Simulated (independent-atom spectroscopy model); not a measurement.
**Electron backscattering and penetration of Li₃VCr₃O₈**

Material: Li₃VCr₃O₈, density 3.975 g/cm³ (from a DFT-relaxed cell). Monte Carlo simulation with 6000 electron tracks, free-atom Dirac elastic cross sections and the Joy-Luo stopping power; no straggling, secondaries or channelling.

Beam tilt 45° from the normal.

```tsv
beam (keV)	backscatter coefficient	mean exit energy / beam energy	depth holding 99 % of tracks (nm)	median deposition depth (nm)	radius holding 90 % of exits (nm)
5	0.29	0.67	200	60	140
25	0.29	0.68	3000	920	2100
50	0.29	0.68	10000	3100	7000
```

Run: 2.2 s of CPU time on 1 thread of Intel(R) Xeon(R) Processor @ 2.60GHz (shared host), peak memory 0.87 GiB.
